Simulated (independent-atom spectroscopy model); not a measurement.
# X-ray reflectivity of Ag / SrTiO₃

Simulated: specular X-ray reflectivity by Parratt recursion with Névot-Croce roughness and Henke factors; no beam divergence or background; θ is the grazing angle of incidence, not 2θ. Photon energy 6930.3 eV; layers from the top.

```
 layer  density (g/cm³)  thickness (nm)  roughness of its top (nm)
    Ag             9.67            5.58                       0.32
SrTiO₃             5.12       substrate                       0.98
```

(θ (°), log₁₀ R): (0.100, -0.02), (0.150, -0.03), (0.200, -0.05), (0.250, -0.06), (0.300, -0.09), (0.350, -0.14), (0.400, -0.31), (0.450, -0.46), (0.500, -0.61), (0.550, -0.77), (0.600, -0.94), (0.650, -1.12), (0.700, -1.32), (0.750, -1.53), (0.800, -1.75), (0.850, -1.98), (0.900, -2.21), (0.950, -2.43), (1.000, -2.61), (1.050, -2.73), (1.100, -2.78), (1.150, -2.81), (1.200, -2.83), (1.250, -2.85), (1.300, -2.88), (1.350, -2.93), (1.400, -2.99), (1.450, -3.06), (1.500, -3.14), (1.550, -3.23), (1.600, -3.32), (1.650, -3.42), (1.700, -3.51), (1.750, -3.59), (1.800, -3.67), (1.850, -3.74), (1.900, -3.80), (1.950, -3.85), (2.000, -3.90), (2.050, -3.95), (2.100, -4.00), (2.150, -4.04), (2.200, -4.09), (2.250, -4.14), (2.300, -4.20), (2.350, -4.25), (2.400, -4.31), (2.450, -4.36), (2.500, -4.42), (2.550, -4.47), (2.600, -4.53), (2.650, -4.58), (2.700, -4.63), (2.750, -4.68), (2.800, -4.73), (2.850, -4.78), (2.900, -4.83), (2.950, -4.88), (3.000, -4.93), (3.050, -4.98)

The reflectivity stays below one half from 0.4° on. Away from its ends the grid shows no minima deeper than 0.02 in log₁₀ R, and log₁₀ R is -5.0 at 3.05°.
